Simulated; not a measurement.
How far is this YAl2F from the hull?

The calculation used DFT PBE, scalar-relativistic, plane waves, PAW. Settings: cutoff 420 eV, Γ-centred meshes spaced at most about 0.3 Å⁻¹, and about 0.25 Å⁻¹ or finer for metals (2π included), Gaussian smearing. No spin polarisation.

The zero of energy is the elements' standard structures at the same level (F₂ as a molecule); no fitted shifts are applied.

All energies are static (0 K, no zero-point motion).

The competitors are the elements and 10 reference phases of this chemical system (from databases or known types, among them Y2Al, Y3Al, Y3Al2, Y5Al3, YAl, YAl2, YAl3, YF), relaxed at the same level; some compounds that the Crystallography Open Database lists aren't among them, so the margin is a lower bound.

The candidate was reached from: random cell.

Space group Amm2 (No. 38). a = 4.484 Å, b = 6.347 Å, c = 7.206 Å, α = 90.00°, β = 90.00°, γ = 90.00°
| atom | site | symmetry | x | y | z |
| --- | --- | --- | --- | --- | --- |
| Y | 2a | mm2 | 0.0000 | 0.5000 | 0.5227 |
| Al | 2b | mm2 | 0.5000 | 0.5000 | 0.8123 |
| Al | 2a | mm2 | 0.0000 | 0.5000 | 0.9733 |
| F | 2a | mm2 | 0.0000 | 0.5000 | 0.2242 |

Q: Where does it stand against these competitors?

A: Not stable. Its formation energy is -0.829 eV/atom. The lowest competing mixture at this composition is this:

```csv
phase,space group,source,share of atoms,ΔE_f (eV/atom)
YAl3,P6_3/mmc (No. 194),Materials Project,0.6667,-0.443
YF3,Pnma (No. 62),COD,0.3333,-4.114
```

The mixture lies at -1.667 eV/atom, and the candidate lies at least 0.84 eV/atom above it. The candidate matches no cell in the subsets of the Crystallography Open Database and the Materials Project at hand. A phase this far over the hull is unlikely to be made.
